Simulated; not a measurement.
ZrS2:
```cif
data_S2Zr
_chemical_formula_sum 'Zr1 S2'
_space_group_name_H-M_alt 'P 1'
_space_group_IT_number 1
_cell_length_a 3.63504
_cell_length_b 3.63504
_cell_length_c 5.71961
_cell_angle_alpha 90.000
_cell_angle_beta 90.000
_cell_angle_gamma 120.000
loop_
_space_group_symop_operation_xyz
  'x, y, z'
loop_
_atom_site_label
_atom_site_type_symbol
_atom_site_fract_x
_atom_site_fract_y
_atom_site_fract_z
_atom_site_occupancy
Zr1 Zr 0.00000 0.00000 0.00000 1
S1 S 0.66667 0.33333 0.74470 1
S2 S 0.33333 0.66667 0.25530 1
```

Relaxed with PBE+D3(BJ).

Task: Decompose the optical modes at the zone centre into irreducible representations, and say which are infrared and Raman allowed.

Result: Point group -3m: Γ_opt = A1g + A2u + Eg + Eu. Infrared: A2u, Eu. Raman: A1g, Eg.

Task: Assign frequencies (DFPT, PBE+D3(BJ) in a plane-wave PAW code; without the LO–TO term).

Result: Eu 157, Eg 250, A1g 321, A2u 323 cm⁻¹.

Space group P-3m1 (CdI2 type). The PBE+D3(BJ) relaxation kept the symmetry of its start; phonons on a q-mesh show no instability. No spin polarisation was allowed.

Potentials: the later of the program's two PAW sets.
